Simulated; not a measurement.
CrPdO2 (space group R-3m)

```xyz
4
Lattice="1.4596 0.8427 5.9747 -1.4596 0.8427 5.9747 0.0000 -1.6854 5.9747" Properties=species:S:1:pos:R:3 pbc="T T T"
Cr     0.0000     0.0000     8.9620
Pd     0.0000     0.0000     0.0000
O      0.0000     0.0000    15.9247
O      0.0000     0.0000     1.9994
```

The slice is a (0001) plane (indices of the conventional cell) through the point (0.112, 0.112, 0.112) (fractional), spanned by u = [1 0 -1] and v = [-1 2 -1] in vectors of this cell: u (2.92 Å) and v (5.06 Å, at 90° to u). It covers one period; positions are fractions (u, v).

The numbers are results of PBEsol (plane waves to 420 eV, PAW, scalar-relativistic), not measurements. k mesh 17×17×17. Inside the PAW spheres the values are not all-electron values, and peaks at nuclei hang on which shells count as valence. CrPdO2 is run spin-polarised and with no Hubbard U. CrPdO2 was relaxed with its symmetry unable to fall. Relaxed CrPdO2 ends ferromagnetic. This structure of CrPdO2 comes from the Materials Project and wasn't matched to a measured cell, so whether it has been observed is unchecked. The magnetic order is the one the run started from; other orders were not tried.

### Question
Predict the map of the valence electron density on the slice.

### Answer
```
v \ u  0.00  0.12  0.25  0.38  0.50  0.62  0.75  0.88
-----  ----  ----  ----  ----  ----  ----  ----  ----
0.96    0.8   0.6   0.0  -0.7  -0.9  -0.7   0.0   0.6
0.86    0.1  -0.1  -0.5  -1.0  -1.2  -1.0  -0.5  -0.1
0.75   -0.5  -0.6  -0.8  -0.9  -0.9  -0.9  -0.8  -0.6
0.64   -0.5  -0.5  -0.4  -0.1   0.0  -0.1  -0.4  -0.5
0.54   -0.7  -0.5   0.0   0.6   0.8   0.6   0.0  -0.5
0.43   -1.0  -0.8  -0.2   0.5   0.7   0.5  -0.2  -0.8
0.32   -1.2  -1.1  -0.7  -0.4  -0.2  -0.4  -0.7  -1.1
0.21   -0.7  -0.7  -0.7  -0.6  -0.5  -0.6  -0.7  -0.7
0.11    0.4   0.2  -0.2  -0.5  -0.5  -0.5  -0.2   0.2
0.00    0.9   0.7   0.0  -0.6  -0.8  -0.6   0.0   0.7
```

Values: log₁₀ of the valence density in e/Å³. The scale is logarithmic, as a density can span decades between atoms and voids.
